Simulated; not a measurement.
**Data sheet: Ta$_{2}$N (DFT)**

Ta2N:
```xyz
3
Lattice="3.0750 0.0000 0.0000 -1.5375 2.6630 0.0000 0.0000 0.0000 4.8914" Properties=species:S:1:pos:R:3 pbc="T T T"
N      0.0000     0.0000     0.0000
Ta     0.0000     1.7753     1.2547
Ta     1.5375     0.8877     3.6367
```

Space group P-3m1 (No. 164), anti-CdI2 type (a model cell built from this prototype, not a measured structure of Ta$_{2}$N); conventional cell a = 3.075 Å, b = 3.075 Å, c = 4.891 Å, α = 90.00°, β = 90.00°, γ = 120.00°.

Method: r²SCAN in a plane-wave PAW code. Structure relaxed to zero pressure with the same functional. Other levels are named where they apply.

### Cell and energy

| Quantity | Value |
|---|---|
| Volume per atom | 13.35 Å³ |
| Density | 15.58 g/cm³ |
| Formation energy from the elements (no fitted shifts) | -0.91 eV/atom |

### Electronic structure

| Property | Result |
|---|---|
| Electronic character | metallic (no gap) |
| Density of states at the Fermi level | 0.36 states/eV per atom (mean over ±0.08 eV) |
| Gap with spin–orbit coupling | none (metallic) |

### Mechanics

| Quantity | Value |
|---|---|
| Bulk modulus (Birch–Murnaghan fit) | 290 GPa |
| Pressure derivative B′ | 4.3 |
| Elastic constants (relaxed ions, GPa) | C11 = 460, C12 = 160, C13 = 238, C14 = -48.7, C33 = 434, C44 = 123 |
| Mechanical stability | stable (all eigenvalues of C positive) |
| Hill bulk and shear moduli | 291 and 119 GPa |
| Young's modulus | 313 GPa |
| Poisson's ratio | 0.32 |
| Debye temperature from the elastic constants | 388 K |

### Phonons

| Item | Result |
|---|---|
| Highest zone-centre frequency | 559 cm⁻¹ |
| Zone-centre stability | no imaginary mode at Γ |

### Charges

| Quantity | Value |
|---|---|
| Bader charges | N -1.85, Ta +0.93 e |

Symmetry was held in the r²SCAN relaxation. The run is not spin-polarised. The volume moved by 19 % from the start of the relaxation. With an odd number of electrons in the cell and no spin polarisation, the count alone makes it a metal. As this level gives no gap, shear constants depend on the k-mesh and smearing (Fermi–Dirac, 0.1 eV here). As this level gives no gap, phonon frequencies hold no LO–TO term and depend on the k-mesh and smearing (Fermi–Dirac, 0.1 eV here). The references are the lowest solids computed at this level, not always the standard phases (solids in place of the gases). Scalar-relativistic: spin–orbit coupling is off unless named, which matters more the heavier the elements.

Potentials: the later of the program's two PAW sets.
